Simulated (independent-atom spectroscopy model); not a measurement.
## Electron backscattering and penetration of Ce₄InCo₂Ge₄

Material: Ce₄InCo₂Ge₄, density 7.523 g/cm³ (from a cell in the Crystallography Open Database). Simulated by single-scattering Monte Carlo in a thick homogeneous target (6000 tracks per energy, so values carry statistical noise): Dirac partial-wave elastic cross sections of free atoms and continuous slowing down by the Joy-Luo formula, without straggling or secondary electrons. Tracks are followed down to 3 % of the beam energy or 100 eV, whichever is larger.

Beam tilt 0° from the normal.

```
beam (keV)  backscatter coefficient  mean exit energy / beam energy  depth holding 99 % of tracks (nm)  median deposition depth (nm)  radius holding 90 % of exits (nm)
         7                     0.38                            0.72                                240                            71                                120
        10                     0.38                            0.73                                420                           120                                220
        25                     0.39                            0.73                               1800                           530                                970
```

Run: 1.6 s of CPU time on 1 thread of Intel(R) Xeon(R) Processor @ 2.60GHz (shared host), peak memory 0.87 GiB.
